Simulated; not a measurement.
Relaxed TiSi$_{2}$ (C54 type, space group Fddd):

```xyz
6
Lattice="0.0000 4.1323 4.2827 2.4031 0.0000 4.2827 2.4031 4.1323 0.0000" Properties=species:S:1:pos:R:3 pbc="T T T"
Si     2.4031     5.4796     4.2827
Si     2.4031     2.7851     4.2827
Si     3.6047     4.8512     6.4240
Si     3.6047     7.5458     6.4240
Ti     0.0000     0.0000     0.0000
Ti     1.2016     2.0662     2.1413
```

Scan: atom 6 (Ti, nearest neighbour Si at 2.558 Å; its periodic images, 4.8 Å or more away, move with it) is displaced along Cartesian z, direction (0.000, 0.000, 1.000) in Cartesian axes, by s. The other atoms stay.

Calculation: PBE (plane waves to 420 eV, PAW, scalar-relativistic). k mesh 10×10×10 (Γ-centred), Fermi-Dirac smearing 0.05 eV. Energies are smeared free energies. With partly filled bands, energies and forces of such displacements shift with the k mesh and the smearing. TiSi2 is run without spin polarisation. TiSi2 was relaxed with its symmetry unable to fall. The zero of ΔE is the undisplaced structure. The last digit holds for this mesh only.

| s (Å) | ΔE (meV/cell) |
|---|---|
| -0.260 | 501.0 |
| -0.208 | 316.1 |
| -0.156 | withheld |
| -0.104 | 77.5 |
| -0.052 | 19.3 |
| 0.000 | 0.0 |
| 0.052 | 19.3 |
| 0.104 | 77.5 |
| 0.156 | withheld |
| 0.208 | 316.1 |
| 0.260 | 501.0 |

**Question.** Fit an even polynomial form (powers 2, 4) to the given rows and predict ΔE at s = -0.156.

**Answer.** Least squares on the 9 given rows: ΔE = (7120)·s² + (4315)·s⁴, in meV/cell with s in Å; root-mean-square residual 0.02 meV/cell. At -0.156 the fit gives 175.8 meV/cell; the calculation gives 175.8 meV/cell, the same to the digits shown. The quadratic term alone would give 173.3 meV/cell.

(For displaced atoms, the force is minus the slope of the energy, and its curvature is a force constant, which sets phonon frequencies.)
